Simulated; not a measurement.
Li₃Sb:
```cif
data_Li6Sb2
_chemical_formula_sum 'Li6 Sb2'
_space_group_name_H-M_alt 'P63/mmc'
_space_group_IT_number 194
_space_group_name_Hall '-P 6c 2c'
_cell_length_a 4.67884
_cell_length_b 4.67884
_cell_length_c 8.32995
_cell_angle_alpha 90.000
_cell_angle_beta 90.000
_cell_angle_gamma 120.000
loop_
_atom_site_label
_atom_site_type_symbol
_atom_site_symmetry_multiplicity
_atom_site_Wyckoff_symbol
_atom_site_fract_x
_atom_site_fract_y
_atom_site_fract_z
_atom_site_occupancy
Li1 Li 4 f 0.66667 0.33333 0.08770 1
Li2 Li 2 b 0.00000 0.00000 0.25000 1
Sb1 Sb 2 c 0.33333 0.66667 0.25000 1
```

Relaxed with r²SCAN.

**Question.** Tabulate the valence density and the electron localisation function along the shortest Li–Li contact (2.70 Å), the unnamed program at the r²SCAN level (PAW).

**Answer.** 

```tsv
distance from Li (Å)	density (e/Å³)	ELF
0.27	5.27	0.99
0.41	2.35	0.94
0.54	0.65	0.43
0.68	0.13	0.06
0.81	0.07	0.01
0.95	0.05	0.02
1.08	0.05	0.05
1.22	0.05	0.08
1.35	0.05	0.09
1.49	0.05	0.08
1.62	0.05	0.05
1.76	0.05	0.02
1.89	0.07	0.01
2.03	0.13	0.06
2.16	0.65	0.43
2.30	2.35	0.94
2.43	5.27	0.99
```

The density is the valence pseudo-density with augmentation charge, so density and ELF within about 1 Å of a nucleus are not all-electron values.

Space group P6_3/mmc. The first step of the workflow began from a Materials Project structure, measured or hypothetical; the Crystallography Open Database files this formula in space group No. 194, but the cells were not matched. Its standing as an ambient phase is unchecked. The r²SCAN relaxation kept the symmetry of its start; its stability against distortions is not shown here. Spin–orbit coupling is left out wherever it is not named.

Potentials: the later of the program's two PAW sets.
